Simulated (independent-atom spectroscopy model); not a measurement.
Calculated: specular X-ray reflectivity by Parratt recursion with Névot-Croce roughness and Henke factors; no beam divergence or background; θ is the grazing angle of incidence, not 2θ. Photon energy 8047.8 eV (λ = 1.5406 Å).

Q: A film of Ru lies on SiO₂ (density 2.2 g/cm³, roughness 0.98 nm). What thickness, density and surface roughness give this curve?

(θ (°), log₁₀ R): (0.070, -0.01), (0.090, -0.01), (0.110, -0.02), (0.130, -0.02), (0.150, -0.02), (0.170, -0.03), (0.190, -0.03), (0.210, -0.03), (0.230, -0.04), (0.250, -0.04), (0.270, -0.05), (0.290, -0.06), (0.310, -0.06), (0.330, -0.07), (0.350, -0.08), (0.370, -0.10), (0.390, -0.11), (0.410, -0.14), (0.430, -0.20), (0.450, -0.35), (0.470, -0.59), (0.490, -0.74), (0.510, -0.99), (0.530, -0.99), (0.550, -1.27), (0.570, -1.25), (0.590, -1.33), (0.610, -1.64), (0.630, -1.45), (0.650, -1.62), (0.670, -1.91), (0.690, -1.67), (0.710, -1.81), (0.730, -2.17), (0.750, -1.91), (0.770, -1.94), (0.790, -2.33), (0.810, -2.21), (0.830, -2.07), (0.850, -2.35), (0.870, -2.56), (0.890, -2.28), (0.910, -2.35), (0.930, -2.72), (0.950, -2.61), (0.970, -2.45), (0.990, -2.66), (1.010, -2.93), (1.030, -2.70), (1.050, -2.66)

A: The curve was made with thickness 53.8 nm, density 10.96 g/cm³ and roughness 0.5 nm. In a fit the fringe spacing fixes the thickness, the fringe contrast, and the critical angle where the film's is the higher one, the density, and the decay at high angle the roughness. Three successive clear minima on this grid, from 0.87° to 1.01°, give λ/(2Δsin θ) ≈ 63 nm without a refraction correction.
